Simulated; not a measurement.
The start is a database structure of Cd(HO)2 (Materials Project). Cell shape, volume and atoms are optimised at zero target pressure with r2SCAN (plane waves to 500 eV, PAW, scalar-relativistic). First-step values are on the input's coarse k-mesh.

Input (later rounds restart from its end on a renewed k-mesh):
Input:
```yaml
crystal:
  lattice:
    - [3.5155299, 0, 0]
    - [-1.7577649, 3.0445382, 0]
    - [0, 0, 4.64298]
  atoms:
    - { symbol: Cd, position: [0, 0, 0] }
    - { symbol: H, position: [0.66666667, 0.33333333, 0.55096] }
    - { symbol: H, position: [0.33333333, 0.66666667, 0.44904] }
    - { symbol: O, position: [0.66666667, 0.33333333, 0.75937] }
    - { symbol: O, position: [0.33333333, 0.66666667, 0.24063] }
basis: { ecutwfc: 500, ecutrho_ratio: 4, xc_grid: 4, fft_grid_basis: typed }
kpoints: { mp_grid: { grid: [8, 8, 5] } }
hamiltonian:
  xc: r2scan
  dispersion: none
  pseudopotentials: { kind: paw }
scf: { occupations: { method: fermi_dirac, width: 0.05 } }
relax: { f_tol: 0.01, max_steps: 100, cell: { stress_tol: 0.02 } }
output: { forces: true, stress: true }
```

Question: Which atoms feel the largest initial force, and how large is it?

Answer: 0.17 eV/Å, on H2, H3 (atoms numbered as listed).

Question: By how much does the energy per atom fall from start to end?

Answer: Under 1 meV/atom.

Question: How does the volume per atom move from start to end?

Answer: +0.4 %, from 9.94 to 9.98 Å³/atom.

Question: How do the shortest distances between atoms change?

Answer: The closest pairs of elements (up to four, under 3.6 Å), start → end: H–O 0.97 → 0.96 Å; H–H 2.08 → 2.10 Å; Cd–O 2.32 → 2.31 Å; Cd–H 2.91 → 2.90 Å.

Question: What band gap does the relaxed structure have at this level?

Answer: 2.30 eV, indirect (valence top at M, conduction bottom at Γ) (no spin-orbit coupling).

Question: Give the final cell and atomic positions.

Answer: 
```cif
data_H2CdO2
_chemical_formula_sum 'Cd1 H2 O2'
_space_group_name_H-M_alt 'P-3m1'
_space_group_IT_number 164
_space_group_name_Hall '-P 3 2"'
_cell_length_a 3.51743
_cell_length_b 3.51743
_cell_length_c 4.65692
_cell_angle_alpha 90.000
_cell_angle_beta 90.000
_cell_angle_gamma 120.000
loop_
_atom_site_label
_atom_site_type_symbol
_atom_site_symmetry_multiplicity
_atom_site_Wyckoff_symbol
_atom_site_fract_x
_atom_site_fract_y
_atom_site_fract_z
_atom_site_occupancy
Cd1 Cd 1 a 0.00000 0.00000 0.00000 1
H1 H 2 d 0.33333 0.66667 0.44430 1
O1 O 2 d 0.33333 0.66667 0.23724 1
```

The space group stays P-3m1 (No. 164) (the run could not lower it), with 5 atoms in the primitive cell. Final values are on a 11×11×7 k-mesh of the relaxed cell. No spin polarisation in the result.

The run could not lose the symmetry of its start; a randomly shaken copy of 5 atoms returns to this structure.

The relaxation started from an entry of Materials Project.
